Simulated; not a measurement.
YbSe:
```cif
data_Se4Yb4
_chemical_formula_sum 'Yb4 Se4'
_space_group_name_H-M_alt 'Fm-3m'
_space_group_IT_number 225
_space_group_name_Hall '-F 4 2 3'
_cell_length_a 5.82414
_cell_length_b 5.82414
_cell_length_c 5.82414
_cell_angle_alpha 90.000
_cell_angle_beta 90.000
_cell_angle_gamma 90.000
loop_
_atom_site_label
_atom_site_type_symbol
_atom_site_symmetry_multiplicity
_atom_site_Wyckoff_symbol
_atom_site_fract_x
_atom_site_fract_y
_atom_site_fract_z
_atom_site_occupancy
Yb1 Yb 4 b 0.50000 0.50000 0.50000 1
Se1 Se 4 a 0.00000 0.00000 0.00000 1
```
(The calculation used a cell of 2 atoms; values per cell refer to that cell.)

Relaxed with r²SCAN.

**Question.** Which orbitals make up the states near the Fermi level in r²SCAN in a plane-wave PAW code?

**Answer.** Within 0.5 eV of the Fermi level: Yb 4f 97 %. Projections are on Löwdin-orthogonalised atomic valence shells; empty p or d shells of many metals are not among them.

**Question.** Tabulate the density of states.

**Answer.** States/eV per cell of 2 atoms, in 0.25 eV bins, energy from the Fermi level.

| E (eV) | total | Yb 4f | Yb 5d | Se 4p |
|---|---|---|---|---|
| -7.85 | 0.00 | 0.00 | 0.00 | 0.00 |
| -7.60 | 0.00 | 0.00 | 0.00 | 0.00 |
| -7.35 | 0.00 | 0.00 | 0.00 | 0.00 |
| -7.10 | 0.00 | 0.00 | 0.00 | 0.00 |
| -6.85 | 0.00 | 0.00 | 0.00 | 0.00 |
| -6.60 | 0.00 | 0.00 | 0.00 | 0.00 |
| -6.35 | 0.10 | 0.00 | 0.03 | 0.06 |
| -6.10 | 0.50 | 0.00 | 0.15 | 0.29 |
| -5.85 | 0.93 | 0.00 | 0.24 | 0.56 |
| -5.60 | 1.70 | 0.01 | 0.38 | 1.08 |
| -5.35 | 2.01 | 0.01 | 0.33 | 1.40 |
| -5.10 | 1.61 | 0.01 | 0.21 | 1.23 |
| -4.85 | 0.59 | 0.01 | 0.09 | 0.44 |
| -4.60 | 1.22 | 0.01 | 0.20 | 0.93 |
| -4.35 | 2.35 | 0.02 | 0.42 | 1.82 |
| -4.10 | 5.19 | 0.06 | 1.12 | 3.92 |
| -3.85 | 3.81 | 0.08 | 0.68 | 2.98 |
| -3.60 | 2.35 | 0.09 | 0.30 | 1.91 |
| -3.35 | 1.04 | 0.05 | 0.13 | 0.84 |
| -3.10 | 0.50 | 0.04 | 0.04 | 0.42 |
| -2.85 | 0.11 | 0.01 | 0.00 | 0.09 |
| -2.60 | 0.00 | 0.00 | 0.00 | 0.00 |
| -2.35 | 0.00 | 0.00 | 0.00 | 0.00 |
| -2.10 | 0.00 | 0.00 | 0.00 | 0.00 |
| -1.85 | 0.00 | 0.00 | 0.00 | 0.00 |
| -1.60 | 0.00 | 0.00 | 0.00 | 0.00 |
| -1.35 | 0.00 | 0.00 | 0.00 | 0.00 |
| -1.10 | 0.00 | 0.00 | 0.00 | 0.00 |
| -0.85 | 0.00 | 0.00 | 0.00 | 0.00 |
| -0.60 | 0.00 | 0.00 | 0.00 | 0.00 |
| -0.35 | 37.99 | 37.34 | 0.59 | 0.01 |
| -0.10 | 18.07 | 17.67 | 0.16 | 0.21 |
| 0.15 | 0.23 | 0.10 | 0.12 | 0.02 |
| 0.40 | 0.32 | 0.07 | 0.21 | 0.02 |
| 0.65 | 0.40 | 0.05 | 0.30 | 0.03 |
| 0.90 | 0.49 | 0.05 | 0.38 | 0.04 |
| 1.15 | 0.59 | 0.04 | 0.46 | 0.05 |
| 1.40 | 0.73 | 0.03 | 0.57 | 0.06 |
| 1.65 | 1.02 | 0.03 | 0.75 | 0.07 |
| 1.90 | 1.10 | 0.03 | 0.78 | 0.08 |
| 2.15 | 1.16 | 0.02 | 0.80 | 0.08 |
| 2.40 | 1.29 | 0.02 | 0.88 | 0.09 |
| 2.65 | 1.41 | 0.02 | 0.95 | 0.08 |
| 2.90 | 1.62 | 0.02 | 1.06 | 0.08 |
| 3.15 | 1.63 | 0.01 | 1.03 | 0.08 |
| 3.40 | 2.17 | 0.01 | 1.31 | 0.11 |
| 3.65 | 2.63 | 0.01 | 1.59 | 0.15 |
| 3.90 | 2.49 | 0.01 | 1.54 | 0.17 |
| 4.15 | 2.79 | 0.01 | 1.72 | 0.21 |
| 4.40 | 2.64 | 0.01 | 1.74 | 0.23 |
| 4.65 | 2.96 | 0.01 | 2.08 | 0.26 |

The workflow started from an entry of the Crystallography Open Database (COD). Its standing as an ambient phase is unchecked. The cell was relaxed with r²SCAN under the symmetry of its start; its stability against distortions is not shown here. The workflow began spin-polarised and lost its moments. The 4f shell is in the valence. No Hubbard U is applied. Spin–orbit coupling is left out wherever it is not named.

Potentials: the later of the program's two PAW sets.
